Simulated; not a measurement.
# LuCd3 (AuCu3-type structure)

The computed numbers are results of PBE, scalar-relativistic (no spin polarisation) in a plane-wave PAW code at 420 eV, Γ-centred 8×8×8 mesh, 0.05 eV Gaussian smearing; PAW files: the program's generated set soft_2.

```
CELL_PARAMETERS angstrom
4.54548 0.00000 0.00000
0.00000 4.54548 0.00000
0.00000 0.00000 4.54548
ATOMIC_POSITIONS crystal
Lu 0.00000 0.00000 0.00000
Cd 0.00000 0.50000 0.50000
Cd 0.50000 0.50000 0.00000
Cd 0.50000 0.00000 0.50000
```

The start was a prototype's sites filled with these elements. The Crystallography Open Database lists the compound in space group Cmcm, so this is a trial structure.

The cell above was scaled in volume, its shape and atoms being fixed by the lattice's symmetry. Energies are counted from the cell above.

| V (Å³/atom) | ΔE (meV/atom) | P (GPa) |
| --- | --- | --- |
| 22.19 | 14.0 | 3.6 |
| 22.54 | 7.2 | 2.5 |
| 23.01 | 1.8 | 1.2 |
| 23.48 | 0.0 | 0.0 |
| 23.95 | 1.5 | -1.0 |
| 24.42 | 5.8 | -2.0 |
| 25.12 | 17.1 | -3.2 |
| 25.83 | 33.3 | -4.2 |

(1) What do the points give for the equilibrium volume, the bulk modulus and its pressure derivative (third-order Birch–Murnaghan)?

Answer:

(1) V0 = 23.49 Å³/atom, B0 = 55 GPa, B0′ = 4.9.

B0·V0 = 55.3 GPa × 23.49 Å³ = 8.11 eV/atom sets the scale: near the minimum ΔE ≈ ½ B0 V0 x², with x = V/V0 − 1, and a pressure of 0.6 GPa squeezes the volume by about 1 %. At the ends of the curve: x = −5.5 % predicts 12.5 meV/atom and the run gives 14.0; x = +9.9 % predicts 40.1 meV/atom and the run gives 33.3. Compression costs more and expansion less than the parabola says, since the crystal stiffens as it shrinks; B0′ measures that.

Scalar-relativistic only: spin–orbit splittings of the heavy atoms' levels are missing. The run is a metal.

Cost: 8 of the runs behind this (PBE single point; inputs of 4 atoms) took 3.9 to 29 s of wall time each (median 4.5 s), on 2 threads of Arm Neoverse V2. Launch command: `dft run input.yaml --threads 2 --pin off --max-ram 2662MiB --backend cpu --events-out ev --progress --plain --runs-dir out`. The hosts were shared with other jobs. The program was a development build.
